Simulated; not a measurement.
Relaxed candidate structures of TlO2:

A. P6₄22 (No. 181), hP9; a = 4.372 Å, b = 4.372 Å, c = 11.118 Å, α = 90.00°, β = 90.00°, γ = 120.00°; Tl 3c (0.500, 0.000, 0.000); O 6j (0.090, 0.180, 0.500); run without spin polarisation

B. Fm-3m (No. 225), cF12, fluorite type; a = b = c = 5.397 Å, α = β = γ = 90.00°; Tl 4a (0.000, 0.000, 0.000); O 8c (0.250, 0.250, 0.250); ferromagnetic

Problem. Order them, in the spin states given, by energy per atom (lowest first) at the level r2SCAN (plane waves to 500 eV, PAW, scalar-relativistic).

Solution. B (reference), A (+0.09 eV/atom)

Each run could gain symmetry but not lose that of its start, so entries can be saddle points. All of these are generated cells (placed on structure types, drawn at random, substituted or restacked) that were not matched to a known phase here. A holds O–O pairs of 1.36 Å and an odd number of electrons per formula unit, so it may carry moments on oxygen that a run without spin leaves out. A magnetic state of A could lie lower and narrow or reverse the gap to B. The real structure of this composition may not be among these, and whether this composition forms is not checked here. Energies are at zero temperature and pressure, without zero-point motion. Spin orders were not searched systematically.
